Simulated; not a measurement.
# Ti₄H₃ under compression: one row to predict

The structure comes from a generated guess, relaxed at this level; another structure or a mixture of phases may lie lower.

Theory: DFT PBE, scalar-relativistic, plane waves, PAW. Cutoff 420 eV, Γ-centred 10×10×10 mesh (7-atom cell), Gaussian smearing of 0.10 eV, no spin polarisation.

Space group Pm-3m (No. 221). a = 4.177 Å, b = 4.177 Å, c = 4.177 Å, α = 90.00°, β = 90.00°, γ = 90.00°
| atom | site | symmetry | x | y | z |
| --- | --- | --- | --- | --- | --- |
| Ti | 3c | 4/mm.m | 0.0000 | 0.5000 | 0.5000 |
| Ti | 1a | m-3m | 0.0000 | 0.0000 | 0.0000 |
| H | 3d | 4/mm.m | 0.5000 | 0.0000 | 0.0000 |

The cell was set to several volumes, with shape and atoms relaxed at each where symmetry leaves them free. Pressure is positive in compression, and energies count from the lowest row. No row has a gap on its mesh.

| row | V (Å³/atom) | P (GPa) | ΔE (meV/atom) |
| --- | --- | --- | --- |
| 1 | 9.159 | 21.34 | 75.0 |
| 2 | 9.472 | ? | ? |
| 3 | 9.784 | 9.15 | 16.8 |
| 4 | 10.096 | 4.25 | 3.9 |
| 5 | 10.408 | 0.00 | 0.0 |
| 6 | 10.721 | -3.69 | 3.8 |
| 7 | 11.033 | -6.89 | 14.3 |
| 8 | 11.449 | -10.50 | 37.1 |

Q: Find B = −V·ΔP/ΔV from rows 4 and 6 and from rows 1 and 3, and from the two its slope B′ and its value B0 at zero pressure.

A: Rows 4 and 6 give −(10.096 + 10.721)/2 × (-3.69 − (4.25))/(10.721 − 10.096) = 132.2 GPa at a mean pressure of 0.28 GPa. Rows 1 and 3 give −(9.159 + 9.784)/2 × (9.15 − (21.34))/(9.784 − 9.159) = 184.7 GPa at a mean pressure of 15.25 GPa. So B′ = (184.7 − 132.2)/(15.25 − (0.28)) = 3.51 and B0 = 132.2 − 3.51 × (0.28) = 131.2 GPa. A third-order Birch–Murnaghan fit to all the energies gives B0 = 132.0 GPa and B′ = 3.8.

Q: Estimate the pressure and energy of row 2.

A: From row 5, V0 = 10.408 × (1 + (0.00)/131.2) = 10.408 Å³/atom. Murnaghan's form P = (B0/B′)·[(V0/V)^B′ − 1] gives (131.2/3.51) × [(10.408/9.472)^3.51 − 1] = 14.65 GPa; the computed pressure is 14.81 GPa, so the estimate is off by -0.16 GPa. The work of compression from row 3, with the mean of the two pressures, gives ΔE = 16.8 + (14.65 + 9.15)/2 × (9.784 − 9.472)/160.2 × 1000 = 40.0 meV/atom (1 eV/Å³ = 160.2 GPa); the computed value is 40.0 meV/atom.

The cell is a metal run without spin; a magnetic state may lie lower. All volumes keep the k mesh of the relaxed cell. A structure relaxed within its symmetry needn't be a true minimum.

Wall time of the runs with 7 atoms in the input, where recorded: PBE single point (7 runs), 1.4 to 2 s each; PBE cell relaxation, 3.8 s. They ran on 4 threads of Arm Neoverse V2. Launch command: `dft run input.yaml --threads 4 --pin off --max-ram 8192MiB --backend cpu --events-out ev --progress --plain --runs-dir out`. Each time covers all that its run computed. The hosts were shared with other jobs. The program was a development build.
